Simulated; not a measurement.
## How far is this Sn2TeO from the hull?

All numbers below come from DFT PBE, scalar-relativistic, plane waves, PAW. Settings: cutoff 420 eV, Γ-centred meshes spaced at most about 0.3 Å⁻¹, and about 0.25 Å⁻¹ or finer for metals (2π included), Gaussian smearing. No spin polarisation.

The zero of energy is the elements' standard structures at the same level (O₂ as a molecule); no fitted shifts are applied. The references include grey tin.

Temperature and zero-point effects are left out. Weakly bound directions are ill-defined at this level, which has no dispersion term (SnO P4/nmm). Spin–orbit coupling, which can matter for Te, is left out. The reference form of Te is held partly by dispersion forces, which this level lacks.

The competitors are the elements and 12 reference phases of this chemical system (from databases or known types, among them Sn2O, Sn3O, Sn3O4, SnO, SnO2, SnTe, SnTe3, SnTe3O8), relaxed at the same level; other known phases may be missing.

The candidate was reached from: random cell.

Space group P6/mmm (No. 191). a = 3.316 Å, b = 3.316 Å, c = 10.787 Å, α = 90.00°, β = 90.00°, γ = 120.00°
```tsv
atom	site	symmetry	x	y	z
Sn	2e	6mm	0.0000	0.0000	0.8161
Te	1b	6/mmm	0.0000	0.0000	0.5000
O	1a	6/mmm	0.0000	0.0000	0.0000
```

Task: Into what would it decompose?

Result: Its formation energy is -0.305 eV/atom. The lowest competing mixture at this composition is this:

```csv
phase,space group,source,share of atoms,ΔE_f (eV/atom)
SnO,P4/nmm (No. 129),COD,0.5000,-1.261
SnTe,Fm-3m (No. 225),Materials Project,0.5000,-0.288
```

The mixture lies at -0.774 eV/atom, and the candidate lies 0.47 eV/atom above it. The candidate matches no cell in the subsets of the Crystallography Open Database and the Materials Project at hand. A phase this far over the hull is unlikely to be made.
